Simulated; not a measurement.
Here is the system:

ZnSnP2:
```
CELL_PARAMETERS angstrom
     -2.78574     2.78574     5.59180
      2.78574    -2.78574     5.59180
      2.78574     2.78574    -5.59180
ATOMIC_POSITIONS crystal
  Zn 0.75000 0.25000 0.50000
  Zn 0.00000 0.00000 0.00000
  Sn 0.25000 0.75000 0.50000
  Sn 0.50000 0.50000 0.00000
  P  0.09900 0.12500 0.47400
  P  0.65100 0.62500 0.52600
  P  0.37500 0.90100 0.02600
  P  0.87500 0.34900 0.97400
```

This is the LDA-relaxed structure. x, y and z are the axes in which the lattice vectors are written.

Problem. All from the unnamed program at the LDA level (PAW), unless another level is named. Give the hole effective mass, band 1 of 2 at the edge.

Solution. 0.34 along x, 0.35 along z (mₑ).

Problem. Next, the band gap?

Solution. 0.81 eV (direct).

Problem. And the electron effective mass?

Solution. 0.066, 0.066, 0.072 mₑ (principal values).

Problem. Give the formation energy from the elements (no fitted shifts).

Solution. -0.18 eV/atom.

Space group I-42d (chalcopyrite). The cell was relaxed with LDA under the symmetry of its start. The references are the lowest solids computed at this level, not always the standard phases. Spin–orbit coupling is left out wherever it is not named.

Potentials: the later of the program's two PAW sets.
